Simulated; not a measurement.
Formation energies at 0 K from the unnamed program at the LDA level (PAW), against the elements in the same set-up, with no fitted corrections:

```csv
phase,ΔH_f (eV/atom)
"AlCu3, Cu3Au type",-0.199
"Al2Cu, fluorite or antifluorite type",-0.215
"AlCu, CsCl type",-0.163
```

Is AlCu, CsCl type stable against these phases and the elements?

The lowest competing mixture is 0.60 Al2Cu + 0.40 AlCu3 (fractions of atoms). AlCu, CsCl type lies 46 meV/atom above it and would decompose. Only these three cubic compounds were compared. Other Al–Cu compounds, among them the usual ambient phase of Al2Cu, are left out and could change the competing mixture and the distance to it.

Not the usual ambient phase: Al2Cu, fluorite or antifluorite type. Standing as an ambient phase not checked: AlCu, CsCl type; AlCu3, Cu3Au type. Unstable at this level: AlCu, CsCl type. All cells were relaxed under the symmetry of their starts (and spin orders); stability against distortions was not tested throughout. Rows with no word on spin ran without spin polarisation.

Potentials: the later of the program's two PAW sets.

Formation energies count from the lowest solids of the elements computed at the same level, not from gases.
